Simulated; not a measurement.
Yb (β-Sn type, space group No. 141) at seven volumes, plane-wave PAW PBE, shape and atoms relaxed at each. One row is withheld.

```json
[
 {"V (Å³/atom)": "32.221", "P (GPa)": "1.73"},
 {"V (Å³/atom)": "33.283", "P (GPa)": "1.05"},
 {"V (Å³/atom)": "34.345", "P (GPa)": "?"},
 {"V (Å³/atom)": "35.407", "P (GPa)": "0.00"},
 {"V (Å³/atom)": "36.469", "P (GPa)": "-0.40"},
 {"V (Å³/atom)": "37.532", "P (GPa)": "-0.73"},
 {"V (Å³/atom)": "38.594", "P (GPa)": "-1.00"}
]
```

Q: Fit the shown pressures and predict the withheld one.

A: P = (3/2)B₀(x^(7/2) − x^(5/2))[1 + (3/4)(B′ − 4)(x − 1)] with x = (V₀/V)^(2/3). Least squares on the six rows gives V₀ = 35.405 Å³/atom, B₀ = 14.5 GPa, B′ = 5.07. At V = 34.345, x = 1.0205 and P = 0.48 GPa. The run itself gave 0.48 GPa.

Space group I4_1/amd (β-Sn type). The cell is a constructed one: a structure type filled with these elements; neither database checked (COD, Materials Project) lists it. It is not the phase usual at ambient conditions (space group No. 225). The PBE relaxation kept the symmetry of its start; of distortions, only those at the zone centre were tested, and one mode there is weakly imaginary (18i cm⁻¹). The workflow began spin-polarised and lost its moments. The 4f shell is in the valence. No Hubbard U is applied. Spin–orbit coupling is left out wherever it is not named.

Potentials: the later of the program's two PAW sets.
